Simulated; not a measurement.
A starting guess for MoPt:

```yaml
crystal:
  lattice:
    - [0.00000, 2.48263, 2.48263]
    - [2.48263, 0.00000, 2.48263]
    - [2.48263, 2.48263, 0.00000]
  atoms:
    - { symbol: Pt, position: [0.00000, 0.00000, 0.00000] }
    - { symbol: Mo, position: [0.50000, 0.50000, 0.50000] }
```

### Question
What pressure does plane-wave PAW PBEsol find here?

### Answer
37.9 GPa.

### Question
Cell and atoms are relaxed under the start's symmetry. What changes?

### Answer
The volume grows by 13.7 % and the energy changes by -220 meV/atom; space group Fm-3m. Structure at the end of this first relaxation, on a coarse k-mesh:
```yaml
crystal:
  lattice:
    - [0.00000, 2.59091, 2.59091]
    - [2.59091, 0.00000, 2.59091]
    - [2.59091, 2.59091, 0.00000]
  atoms:
    - { symbol: Pt, position: [0.00000, 0.00000, 0.00000] }
    - { symbol: Mo, position: [0.50000, 0.50000, 0.50000] }
```

The start of the workflow was typed in or built on a structure type; neither database checked (COD, Materials Project) lists it. Its standing as an ambient phase is unchecked. The PBEsol relaxation kept the symmetry of its start; its stability against distortions is not shown here. No spin polarisation was allowed. Its formation energy is positive at this level, so the cell may be metastable or incomplete. Scalar-relativistic: spin–orbit coupling is off unless named, which matters more the heavier the elements.

Potentials: the earlier of the program's two PAW sets. The files were generated under PBE; for other functionals the program regenerates the frozen cores, and for LDA and PBEsol the local potential too.
